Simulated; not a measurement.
Zr:
```
Zr
1.0
    3.18377     0.00000     0.00000
   -1.59189     2.75723     0.00000
    0.00000     0.00000     5.11859
Zr
2
Direct
  0.33333   0.66667   0.75000
  0.66667   0.33333   0.25000
```

Relaxed with PBEsol. Special points in fractions of this cell's reciprocal vectors: Γ (0.000, 0.000, 0.000); M (0.500, 0.000, 0.000); K (0.333, 0.333, 0.000); A (0.000, 0.000, 0.500); L (0.500, 0.000, 0.500); H (0.333, 0.333, 0.500).

List the band energies nearest the Fermi level at these points for DFT-PBEsol with PAW potentials.

In eV from the Fermi level; about four levels below and three above (degenerate sets whole), none deeper than 8.9 eV; points with the same levels are listed once.

```csv
k,below,above
Γ,-5.75 -3.16,0.86 0.86 0.92
M,-2.72 -2.58 -2.28 -0.11,0.56 0.75 1.46
K,-2.23 -1.35 -1.35 -1.14,0.23 0.23 1.81
A,-4.01 -4.01 -0.02 -0.02,0.78 0.78 0.78 0.78
L,-3.00 -3.00 -1.17 -1.17,1.76 1.76 2.29 2.29
H,-1.53 -1.53 -1.33 -1.33,0.00 0.00 2.05 2.05
```

Space group P6_3/mmc (hcp (Mg type)). The PBEsol relaxation kept the symmetry of its start. No spin polarisation was allowed. Spin–orbit coupling is left out wherever it is not named.

Potentials: the earlier of the program's two PAW sets. The files were generated under PBE; for other functionals the program regenerates the frozen cores, and for LDA and PBEsol the local potential too.
